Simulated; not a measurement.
# Notes on LuH$_{2}$ClO$_{2}$

```yaml
crystal:
  lattice:
    - [6.17815, 0.00000, 0.00000]
    - [0.00000, 3.51003, 0.00000]
    - [-1.68478, 0.00000, 6.32477]
  atoms:
    - { symbol: Lu, position: [0.27931, 0.25000, 0.10637] }
    - { symbol: Lu, position: [0.72069, 0.75000, 0.89363] }
    - { symbol: Cl, position: [0.22710, 0.75000, 0.42220] }
    - { symbol: Cl, position: [0.77290, 0.25000, 0.57780] }
    - { symbol: O, position: [0.10520, 0.75000, 0.90600] }
    - { symbol: O, position: [0.89480, 0.25000, 0.09400] }
    - { symbol: H, position: [0.13100, 0.75000, 0.76450] }
    - { symbol: H, position: [0.86900, 0.25000, 0.23550] }
    - { symbol: O, position: [0.54120, 0.75000, 0.15820] }
    - { symbol: O, position: [0.45880, 0.25000, 0.84180] }
    - { symbol: H, position: [0.64420, 0.75000, 0.29960] }
    - { symbol: H, position: [0.35580, 0.25000, 0.70040] }
```

Level: r2SCAN, no spin polarisation; 500 eV; 5×7×4 Γ-centred mesh; fermi-dirac occupations (width 0.1 eV); the program, fixed geometry.

Problem. Which element gives electrons and which takes them?

Solution. Bader charges in e: Lu +2.26, H +0.59, Cl -0.77, O -1.33. In the mean Lu gives up most and O takes most.

Problem. Is the cell too large or too small?

Solution. The pressure is -0.8 GPa (compression positive), so with the atoms held at these fractions the cell would first shrink. The principal stresses -1.4, -1.0, -0.1 GPa differ, so its shape would change too.

Problem. What is the character of the valence top and the conduction bottom?

Solution. Within 0.7 eV of the edges, the states project mainly on Cl p (65 %) and O p (28 %) below the gap and on Lu d (76 %) above it.

Problem. Metal or insulator? Give the gap.

Solution. The gap is 5.33 eV, direct at the points sampled.

Problem. What is the formation energy?

Solution. -2.26 eV an atom against the elements' usual phases (free molecules for gases, crystals otherwise, with no correction for O₂ or N₂), so it is bound against them; other compounds may still compete. Relaxing would lower it.

Origin: a database entry at a rescaled volume.

The run behind this (12 atoms in its input) needed 4.4 min (wall time) on one thread (processor not recorded). The program was a development build.
